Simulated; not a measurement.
ZnO:
```xyz
2
Lattice="0.0000 2.1649 2.1649 2.1649 0.0000 2.1649 2.1649 2.1649 0.0000" Properties=species:S:1:pos:R:3 pbc="T T T"
O      0.0000     0.0000     0.0000
Zn     2.1649     2.1649     2.1649
```

Relaxed with PBE.

Give the optical modes at the zone centre with their infrared and Raman activity from DFPT, DFT-PBE with PAW potentials.

Transverse frequencies, without the LO–TO term; a row sums one degenerate level.

```csv
ω (cm⁻¹),degeneracy,IR ((D/Å)²/amu),Raman (Å⁴/amu),activity,symmetry
204,3,32.06,0,IR,T1u
```

How high does the top mode go among those that the LO–TO term moves?

494 cm⁻¹ for q along x.

Space group Fm-3m (rock salt). This is a known high-pressure phase of the composition, computed here at zero pressure and temperature. The PBE relaxation kept the symmetry of its start; phonons on a q-mesh show no instability. The volume moved by 21 % from the start of the relaxation.

Potentials: the later of the program's two PAW sets.
